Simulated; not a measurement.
GdSi2Ni2:
```
CELL_PARAMETERS angstrom
     -1.98367     1.98367     4.76423
      1.98367    -1.98367     4.76423
      1.98367     1.98367    -4.76423
ATOMIC_POSITIONS crystal
  Gd 0.00000 0.00000 0.00000
  Si 0.62886 0.62886 0.00000
  Si 0.37114 0.37114 0.00000
  Ni 0.25000 0.75000 0.50000
  Ni 0.75000 0.25000 0.50000
```
The run started spin-polarised and ended ferromagnetic.

Relaxed with r²SCAN. Special points in fractions of this cell's reciprocal vectors: Γ (0.000, 0.000, 0.000); X (0.000, 0.000, 0.500); P (0.250, 0.250, 0.250); N (0.000, 0.500, 0.000); M (0.500, 0.500, -0.500); S (0.293, 0.707, -0.293); S0 (-0.293, 0.293, 0.293); R (-0.087, 0.087, 0.500); G (0.500, 0.500, -0.087).

Problem. List the band energies nearest the Fermi level at these points for the unnamed program at the r²SCAN level (PAW).

Solution. In eV from the Fermi level; about four levels below and three above (degenerate sets whole), none deeper than 8.9 eV; points with the same levels are listed once.

```tsv
k	below	above
Γ ↑	-1.45 -1.45 -0.97 -0.77	2.02 2.02 2.98
X ↑	-1.60 -1.52 -0.62 -0.57	3.49 4.52 4.54
P ↑	-1.57 -1.57 -0.59 -0.59	2.62 4.67 5.07
N ↑	-2.19 -1.82 -1.52 -0.40	1.23 1.67 2.48
M ↑	-1.52 -0.97 -0.90 -0.90	0.30 0.37 2.79
S ↑	-2.08 -2.08 -0.35 -0.13	0.09 2.19 2.35
R ↑	-1.39 -1.09 -0.62 -0.35	3.32 4.11 4.18
Γ ↓	-1.28 -1.28 -0.76 -0.16	1.38 1.38 1.94
X ↓	-1.33 -1.27 -0.41 -0.36	2.03 2.09 2.19
P ↓	-1.31 -1.31 -0.38 -0.38	1.96 2.15 2.15
N ↓	-2.14 -1.81 -1.33 -0.03	1.16 1.76 1.77
M ↓	-1.48 -0.89 -0.89 -0.76	0.70 0.75 1.96
S ↓	-2.01 -1.99 -0.13 -0.03	0.13 1.93 2.02
R ↓	-1.18 -0.89 -0.41 -0.16	2.05 2.09 2.19
```

Space group I4/mmm. The first step of the workflow began from a Materials Project structure, measured or hypothetical; the Crystallography Open Database copy checked does not list it. Whether it is the stable phase at ambient conditions was not checked. Symmetry was held in the r²SCAN relaxation; whether a distortion lowers the energy is not shown. Spin order of the final state: ferromagnetic, the only order run, not a proven ground state. The 4f shell is in the valence, and the state reached may lie above the lowest one. Other orbital occupations within this spin state were not tried. No Hubbard U is applied. Spin–orbit coupling is left out wherever it is not named.

Potentials: the later of the program's two PAW sets.
